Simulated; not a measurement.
Level of theory: DFT, PBEsol, scalar-relativistic, collinear spin; plane waves to 420 eV with PAW datasets, 12×12×12 k-mesh, Gaussian smearing of 0.05 eV; PAW files: the program's generated set soft_2.

The calculation on XOs2, where X is one element, gave:

```
Space group                                           : Immm (No. 71)
Conventional cell                                     : a = 2.962 Å, b = 4.075 Å, c = 8.933 Å, α = 90.00°, β = 90.00°, γ = 90.00°
Volume                                                : 17.97 Å³/atom
Band gap                                              : zero (metallic)
Density of states at the Fermi level                  : 1.2 states/(eV·atom)
Magnetic state                                        : non-magnetic (the starting moments died out)
Site spin moments                                     : none
f electrons (orthogonalised atomic orbitals)          : X 1.81
Formation energy from the elements (0 K, uncorrected) : 0.16 eV/atom (unstable against the elements)
```

Sites: X on 2a, Os on 4i.

Which element is X?
A. Pa
B. Ac
C. Bi
D. At

A. X is Pa, so the compound is PaOs2.

The cell came from substitution into a structure type; no database entry of this phase was matched, which doesn't show that none exists.

These numbers lack spin–orbit coupling. The run wasn't fully tested for a lower electronic state. The starting moments died out; a magnetic state reached from other starts isn't excluded.

Time and hardware: the run behind this (3 atoms in its input, 2 SCF iterations) took 61 s of wall time on 4 threads (processor not recorded). The program was a development build.
